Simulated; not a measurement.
CsCl-type PaAg

Method: PBEsol, scalar-relativistic; collinear spin; PAW, 420 eV, 10×10×10 k-mesh, Gaussian smearing of 0.05 eV. The datasets are the program's generated set soft_2.

```
CELL_PARAMETERS angstrom
3.53502 0.00000 0.00000
0.00000 3.53502 0.00000
0.00000 0.00000 3.53502
ATOMIC_POSITIONS crystal
Pa 0.00000 0.00000 0.00000
Ag 0.50000 0.50000 0.50000
```

The start was a prototype's sites filled with these elements, not a measured cell.

Magnetic state: non-magnetic, site spin moments none.

The cell above was scaled in volume, its shape and atoms being fixed by the lattice's symmetry. Energies are counted from the cell above.

The cell is relaxed to zero pressure at this level.

```json
{"V (Å³/atom)": "21.204", "ΔE (meV/atom)": "12.89", "P from the stress (GPa)": "4.88"}
{"V (Å³/atom)": "21.646", "ΔE (meV/atom)": "3.08", "P from the stress (GPa)": "2.30"}
{"V (Å³/atom)": "22.088", "ΔE (meV/atom)": "0.00", "P from the stress (GPa)": "0.00"}
{"V (Å³/atom)": "22.529", "ΔE (meV/atom)": "2.94", "P from the stress (GPa)": "-2.06"}
{"V (Å³/atom)": "22.971", "ΔE (meV/atom)": "11.27", "P from the stress (GPa)": "-3.90"}
```

**Question.** Do the energies and the pressures agree? Compare −ΔE/ΔV between neighbouring points (1 meV/Å³ = 0.1602 GPa) with the mean of their pressures.

**Answer.** 
```
interval (Å³/atom)  −ΔE/ΔV (GPa)  mean P (GPa)
    21.20 to 21.65           3.6           3.6
    21.65 to 22.09           1.1           1.1
    22.09 to 22.53          -1.1          -1.0
    22.53 to 22.97          -3.0          -3.0
```
They differ by 0.04 GPa at most.

**Question.** What do the two routes give for V0, B0 and B0′?

**Answer.** A third-order Birch–Murnaghan fit of the energies: V0 = 22.08 Å³/atom, B0 = 109 GPa, B0′ = 4.5. A polynomial of P in ln V, with B = −dP/d ln V at P = 0: V0 = 22.09 Å³/atom, B0 = 109 GPa, B0′ = 4.6.

B0·V0 = 109.1 GPa × 22.08 Å³ = 15.04 eV/atom sets the scale: near the minimum ΔE ≈ ½ B0 V0 x², with x = V/V0 − 1, and a pressure of 1.1 GPa squeezes the volume by about 1 %. At the ends of the curve: x = −4.0 % predicts 12.0 meV/atom and the run gives 12.9; x = +4.0 % predicts 12.1 meV/atom and the run gives 11.3. Compression costs more and expansion less than the parabola says, since the crystal stiffens as it shrinks; B0′ measures that.

For elements this heavy, spin–orbit coupling would shift levels and gaps; it isn't included here. The starting moments died out; a magnetic state reached from other starts isn't excluded. The run is a metal.

Run times: 5 of the runs behind this (inputs of 2 atoms) needed 3.6 to 4.7 s of wall time each (median 3.9 s), on 4 threads (processor not recorded). The program was a development build.
